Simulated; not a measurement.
MoSe$_{2}$ (2H-MoS2 type, space group P6_3/mmc)

```cif
data_Mo2Se4
_chemical_formula_sum 'Mo2 Se4'
_space_group_name_H-M_alt 'P 1'
_space_group_IT_number 1
_cell_length_a 3.30492
_cell_length_b 3.30492
_cell_length_c 13.09141
_cell_angle_alpha 90.000
_cell_angle_beta 90.000
_cell_angle_gamma 120.000
loop_
_space_group_symop_operation_xyz
  'x, y, z'
loop_
_atom_site_label
_atom_site_type_symbol
_atom_site_fract_x
_atom_site_fract_y
_atom_site_fract_z
_atom_site_occupancy
Mo1 Mo 0.33333 0.66667 0.25000 1
Mo2 Mo 0.66667 0.33333 0.75000 1
Se1 Se 0.33333 0.66667 0.62343 1
Se2 Se 0.66667 0.33333 0.12343 1
Se3 Se 0.66667 0.33333 0.37657 1
Se4 Se 0.33333 0.66667 0.87657 1
```

The volume is varied about the relaxed value V₀ at fixed cell shape. The atoms relax within the cell's symmetry.

Computed with r2SCAN+rVV10 (plane waves to 500 eV, PAW, scalar-relativistic). k mesh 11×11×3 (Γ-centred), Fermi-Dirac smearing 0.05 eV. E stands for the smeared free energy. MoSe2 is run without spin polarisation. MoSe2 was relaxed with its symmetry unable to fall. The PAW data are the program's earlier set. ΔE is measured from the relaxed starting cell.

Task: Estimate the ΔE (meV/atom) for V/V₀ = 0.990, 1.010, 1.020, 1.040, 1.060.

Result: 
| V/V₀ | ΔE (meV/atom) |
|---|---|
| 0.990 | 0.4 |
| 1.010 | 0.4 |
| 1.020 | 1.5 |
| 1.040 | 6.0 |
| 1.060 | 12.9 |

(Under strain, the slope of the energy per volume gives the stress and its curvature an elastic modulus.)
